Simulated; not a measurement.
Given:

La2O3:
```yaml
crystal:
  lattice:
    - [3.88312, 0.00000, 0.00000]
    - [-1.94156, 3.36288, 0.00000]
    - [0.00000, 0.00000, 5.95097]
  atoms:
    - { symbol: La, position: [0.66667, 0.33333, 0.75603] }
    - { symbol: La, position: [0.33333, 0.66667, 0.24397] }
    - { symbol: O, position: [0.66667, 0.33333, 0.35341] }
    - { symbol: O, position: [0.33333, 0.66667, 0.64659] }
    - { symbol: O, position: [0.00000, 0.00000, 0.00000] }
```

This is the LDA-relaxed structure.

Q: All from the unnamed program at the LDA level (PAW), unless another level is named. Estimate the static dielectric constant ε0 (ions relaxed, cell fixed).

A: 24.0 (xx = yy), 24.9 (zz).

Q: Predict the Born charges (a third of the trace).

A: La +4.11, O -2.76 to -2.69 e.

Space group P-3m1 (La2O3 or Ni2Al3 type). The LDA relaxation kept the symmetry of its start; phonons on a q-mesh show no instability. Spin–orbit coupling is left out wherever it is not named.

Potentials: the earlier of the program's two PAW sets. The files were generated under PBE; for other functionals the program regenerates the frozen cores, and for LDA and PBEsol the local potential too.
